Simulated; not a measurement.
Formation energies at 0 K from the unnamed program at the PBEsol level (PAW), against the elements in the same set-up, with no fitted corrections:

```
phase                                             ΔH_f (eV/atom)
------------------------------------------------  --------------
SnO2, rutile                                              -1.687
SiO2, Ama2 (Si on 8c, O on 4a, O on 8c, O on 4b)          -2.810
SiSn, P-6m2 (Sn on 1a, Si on 1f)                           0.362
SnO, R3m (Sn on 3a, O on 3a)                              -0.950
```

Q: Is SiSnO3, P4mm (Si on 1b, Sn on 1a, O on 1b, O on 2c) stable against these phases and the elements? Estimate its formation energy too.

A: Its ΔH_f is -1.899 eV/atom. The lowest competing mixture is 0.60 SiO2 + 0.30 SnO2 + 0.10 Sn (fractions of atoms) at -2.192 eV/atom, so it lies 293 meV/atom above it and would decompose. The full set behind this holds at least three quarters of the ordered compounds of these elements in the selection from the Crystallography Open Database that was checked; others could change the result.

Constructed cells (a structure type filled with these elements, in neither database checked): SiSnO3, P4mm (Si on 1b, Sn on 1a, O on 1b, O on 2c); SiSn, P-6m2 (Sn on 1a, Si on 1f); SnO, R3m (Sn on 3a, O on 3a). Not the usual ambient phase: SiO2, Ama2 (Si on 8c, O on 4a, O on 8c, O on 4b); SnO, R3m (Sn on 3a, O on 3a). All cells were relaxed under the symmetry of their starts (and spin orders); stability against distortions was not tested throughout. Spin–orbit coupling is left out wherever it is not named.

Potentials: the later of the program's two PAW sets.

Formation energies count from the lowest solids of the elements computed at the same level, not from gases.
